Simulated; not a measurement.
A: ZrSiS (space group P4/nmm), a = 3.5189 Å, b = 3.5189 Å, c = 8.0287 Å, α = 90.00°, β = 90.00°, γ = 90.00°
B: RuB2 (space group Pmmn), a = 2.8495 Å, b = 4.6257 Å, c = 4.0236 Å, α = β = γ = 90.00°
C: InAgTe₂ (chalcopyrite), a = b = 6.4311 Å, c = 12.7674 Å, α = β = γ = 90.00°
D: Ta2O5 (space group Pmmm), a = 3.670 Å, b = 3.859 Å, c = 6.433 Å, α = β = γ = 90.00°

Scan: energy against volume (even scaling of the relaxed cell, symmetry kept). One method and one kind of scan serve all of them; meshes and ranges differ. All were relaxed with their symmetry unable to fall. RuB2 is run without spin polarisation. Spin-orbit coupling is left out. Ta2O5 is run without spin polarisation. This structure of Ta2O5 comes from the Materials Project and wasn't matched to a measured cell, so whether it has been observed is unchecked. ZrSiS is run without spin polarisation.

**Question.** Put the candidates in order of bulk modulus at fixed cell shape (fitted), lowest first, for PBEsol (plane waves to 420 eV, PAW, scalar-relativistic).

**Answer.** C (44.5 GPa), A (141 GPa), D (242 GPa), B (305 GPa)

(A scan under strain: stresses follow from slopes of the energy per volume, elastic moduli from its curvatures.)
